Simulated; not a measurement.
Input and command of a calculation (plane waves; scalar-relativistic PAW potentials unless the input names others):

```yaml
crystal:
  lattice:
    - [4.126355583, 0.0, 0.0]
    - [-2.0631777915, 3.57352876, 0.0]
    - [0.0, 0.0, 4.5176136484]
  atoms:
    - { symbol: Ca, position: [0.0, 0.0, 0.5] }
    - { symbol: I, position: [0.6666666667, 0.3333333333, 0.0] }
basis:
  ecutwfc: 500
kpoints:
  mp_grid: { grid: [12, 12, 10] }
hamiltonian:
  xc: gga
scf:
  occupations: { method: gaussian, width: 0.1 }
  max_iter: 80
output:
  forces: true
  eigenvalues: true
  stress: true
```

```bash
dft run input.yaml --threads 1 --pin off --max-ram 2560MiB --backend cpu --events-out ev --progress --plain --runs-dir out
```

What will the program do with this input?

The program refuses it, because of an unknown functional (hamiltonian.xc: "r2scan" → "gga"). With the sound run's settings it is accepted.

Abridged log:
```
Error: YAML parse error: error: line 14 column 7: hamiltonian.xc: unknown variant `gga`, expected one of `lda`, `lda-pw`, `pw92`, `pbe`, `pbesol`, `rpbe`, `revpbe`, `blyp`, `pbe0`, `revpbe0`, `b3lyp`, `b3lyp5`, `hse06`, `wpbeh`, `hiss`, `lc_wpbe`, `cam_b3lyp`, `hf`, `r2scan`, `r2scanh`, `r2scan0`, `r2scan50`
  --> <input>:14:7
   |
12 |   mp_grid: { grid: [12, 12, 10] }
13 | hamiltonian:
14 |   xc: gga
   |       ^ hamiltonian.xc: unknown variant `gga`, expected one of `lda`, `lda-pw`, `pw92`, `pbe`, `pbesol`, `rpbe`, `revpbe`, `blyp`, `pbe0`, `revpbe0`, `b3lyp`, `b3lyp5`, `hse06`, `wpbeh`, `hiss`, `lc_wpbe`, `cam_b3lyp`, `hf`, `r2scan`, `r2scanh`, `r2scan0`, `r2scan50`
15 | scf:
16 |   occupations: { method: gaussian, width: 0.1 }
   |
```